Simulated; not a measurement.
SrCu$_{2}$As$_{2}$:
```
SrCu2As2
1.0
   -2.08950     2.08950     5.43499
    2.08950    -2.08950     5.43499
    2.08950     2.08950    -5.43499
Sr Cu As
1 2 2
Direct
  0.00000   0.00000   0.00000
  0.25000   0.75000   0.50000
  0.75000   0.25000   0.50000
  0.63012   0.63012   0.00000
  0.36988   0.36988   0.00000
```

Relaxed with r²SCAN. Special points in fractions of this cell's reciprocal vectors: Γ (0.000, 0.000, 0.000); X (0.000, 0.000, 0.500); P (0.250, 0.250, 0.250); N (0.000, 0.500, 0.000); M (0.500, 0.500, -0.500); S (0.287, 0.713, -0.287); S0 (-0.287, 0.287, 0.287); R (-0.074, 0.074, 0.500); G (0.500, 0.500, -0.074).

### Question
List the band energies nearest the Fermi level at these points for DFT-r²SCAN with PAW potentials.

### Answer
In eV from the Fermi level; about four levels below and three above (degenerate sets whole), none deeper than 8.9 eV; points with the same levels are listed once.

```tsv
k	below	above
Γ	-2.27 -2.27 -0.07 -0.07	0.74 2.22 2.29
X	-2.35 -2.28 -2.23 -0.53	2.99 3.53 5.49
P	-2.46 -2.46 -2.24 -2.24 -0.77	4.33 4.35 4.35
N	-2.76 -1.25 -0.90 -0.04	0.08 2.22 2.98
M	-2.29 -2.29 -1.09 -0.87	0.45 0.81 0.81
S	-3.18 -2.30 -1.52 -1.37	0.27 1.09 2.21
R	-2.28 -2.21 -2.16 -0.46	3.11 3.49 5.71
```

Space group I4/mmm. The workflow started from a Materials Project entry (that database holds measured and hypothetical structures alike); the Crystallography Open Database copy checked does not list it. Its standing as an ambient phase is unchecked. Symmetry was held in the r²SCAN relaxation; whether a distortion lowers the energy is not shown. No spin polarisation was allowed. Spin–orbit coupling is left out wherever it is not named.

Potentials: the later of the program's two PAW sets.
